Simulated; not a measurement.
What a trial cell of Mg2Au relaxes into

Level of theory: DFT PBE, scalar-relativistic, plane waves, PAW. Cutoff 420 eV, Gaussian smearing, Γ-centred meshes. Cell and atoms relax first on a coarse mesh and then on a finer one. In between, the cell is made exact in the group found at 0.06 Å. In metals the finer mesh still leaves noise of several meV/atom or more. The steps can't lower the symmetry of their start. No spin polarisation.

Recipe of this trial structure of Mg2Au: close-packed layers stacked ABA, repeated with a shift to C (R-3m, No. 166) (elements of the layers in order: Mg Mg Au). Its size is a rough estimate.

```cif
data_structure
_symmetry_space_group_name_H-M 'R-3m:H'
_symmetry_Int_Tables_number 166
_cell_length_a 3.1880
_cell_length_b 3.1880
_cell_length_c 21.6437
_cell_angle_alpha 90.000
_cell_angle_beta 90.000
_cell_angle_gamma 120.000
_cell_volume 190.50
loop_
_atom_site_label
_atom_site_type_symbol
_atom_site_symmetry_multiplicity
_atom_site_Wyckoff_symbol
_atom_site_fract_x
_atom_site_fract_y
_atom_site_fract_z
_atom_site_occupancy
Mg1 Mg 6 c 0.66667 0.33333 0.10814 1
Au1 Au 3 a 0.00000 0.00000 0.00000 1
```

Energies over the elements count from the elements' standard structures at the same level, with no fitted energy shifts.

**Question.** Describe the relaxed structure.

**Answer.** The symmetry stays R-3m (No. 166). The end has the cadmium chloride type. The volume per atom shrinks by 2.4 %, from 21.2 to 20.7 Å³. The shortest distance goes from 2.98 Å (Mg–Au) to 2.80 Å (Mg–Au). Conventional cell: a = 3.256 Å, c = 20.250 Å. Around Mg lie 3 Au at 2.80 Å and 9 Mg at 3.21–3.26 Å; Au has 6 Mg at 2.80 Å and 6 Au at 3.26 Å.

```cif
data_structure
_symmetry_space_group_name_H-M 'R-3m:H'
_symmetry_Int_Tables_number 166
_cell_length_a 3.2559
_cell_length_b 3.2559
_cell_length_c 20.2501
_cell_angle_alpha 90.000
_cell_angle_beta 90.000
_cell_angle_gamma 120.000
_cell_volume 185.90
loop_
_atom_site_label
_atom_site_type_symbol
_atom_site_symmetry_multiplicity
_atom_site_Wyckoff_symbol
_atom_site_fract_x
_atom_site_fract_y
_atom_site_fract_z
_atom_site_occupancy
Mg1 Mg 6 c 0.00000 0.00000 0.76895 1
Au1 Au 3 a 0.00000 0.00000 0.00000 1
```

**Question.** Give its energy and gap.

**Answer.** The energy over the elements is −0.27 eV/atom and the gap on the 18×18×18 mesh of the 3-atom cell is 0 eV (a metal).

Whether it is stable depends on the other phases of the system, which aren't compared here.

The last run used Gaussian smearing of 0.10 eV. These runs have no spin–orbit coupling, which can matter for Au. A structure relaxed within its symmetry needn't be a true minimum.

Wall time of the runs with 3 atoms in the input, where recorded: PBE single point, 1.9 s; PBE cell relaxation (2 runs), 11 s to 3.5 min each. They ran on one thread of Arm Neoverse V2. Launch command: `dft run input.yaml --threads 1 --pin off --max-ram 2048MiB --backend cpu --events-out ev --progress --plain --runs-dir out`. This isn't a like-for-like benchmark. The hosts were shared, and the program was a development build.
